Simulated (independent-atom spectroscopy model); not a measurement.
Simulated ion backscattering from a thin film (Rutherford cross sections with L'Ecuyer screening, mean atomic weights, no energy loss or resonances); ideal resolution, and atoms about as light as the ion give no peak. Conditions: 2 MeV ⁴He ions, scattering angle 170°.

Question: Which composition gives this spectrum?

```
energy (keV)  relative intensity
        1525                21.8
        1741                33.4
        1791               100.0
```

In this model the signal per atom, relative to the largest, is 0.218 for the peak at 1525, 0.668 for the peak at 1741, 1.00 for the peak at 1791.

A. NdIn₄Ni
B. Nd₂InNi₂
C. NdIn₂Ni₉
D. Nd₂In₃Ni

Answer: B. Assignments: 1525 Ni, 1741 In, 1791 Nd. Intensity over signal per atom gives Ni 21.8/0.218 ≈ 100, In 33.4/0.668 ≈ 50, Nd 100.0/1.00 ≈ 100, in the ratio 2 : 1 : 2.
